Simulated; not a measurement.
SnSe (zinc blende, F-43m) under volume change, HSE06 in a plane-wave PAW code, scaled uniformly.

```
V (Å³/atom)  E − E(relaxed) (meV/atom)  P (GPa)
-----------  -------------------------  -------
34.862                            38.1     3.82
36.011                               …        …
37.160                             3.8     1.09
38.310                             0.0     0.00
39.459                               …        …
40.608                            13.2    -1.75
41.758                            28.3    -2.45
```

### Question
Fill in the missing entries.

### Answer

- 39.459, E − E(relaxed) (meV/atom): 3.5
- 39.459, P (GPa): -0.94
- 36.011, E − E(relaxed) (meV/atom): 16.0
- 36.011, P (GPa): 2.35

### Question
What does a third-order Birch–Murnaghan fit give for V₀, B₀ and B′?

### Answer
V₀ = 38.31 Å³/atom, B₀ = 33.7 GPa, B′ = 3.9.

The cell is a constructed one: a structure type filled with these elements; neither database checked (COD, Materials Project) lists it. It is not the phase usual at ambient conditions (space group No. 62). The HSE06 relaxation kept the symmetry of its start; its stability against distortions is not shown here. Scalar-relativistic: spin–orbit coupling is off unless named, which matters more the heavier the elements.

Potentials: the later of the program's two PAW sets.
